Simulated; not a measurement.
Task: NiGe in space group Pnma (No. 62; Ni on 4c, Ge on 4c) is relaxed with the unnamed program at the PBE level (PAW). What lattice parameters of the conventional cell result?

Result: a = 5.377 Å, b = 3.497 Å, c = 5.840 Å.

Task: Give the free coordinates with the occupied sites.

Result: In one choice of origin and axes:

```json
[
 {"atom": "Ni", "site": "4c", "symmetry": ".m.", "x": "0.0058", "y": "0.2500", "z": "0.8091"},
 {"atom": "Ge", "site": "4c", "symmetry": ".m.", "x": "0.1902", "y": "0.2500", "z": "0.4117"}
]
```

Task: Is it a metal or does it have a gap at this level?

Result: No gap at this level.

Symmetry was held in the PBE relaxation. No spin polarisation was allowed. Scalar-relativistic: spin–orbit coupling is off unless named, which matters more the heavier the elements.

Potentials: the later of the program's two PAW sets.
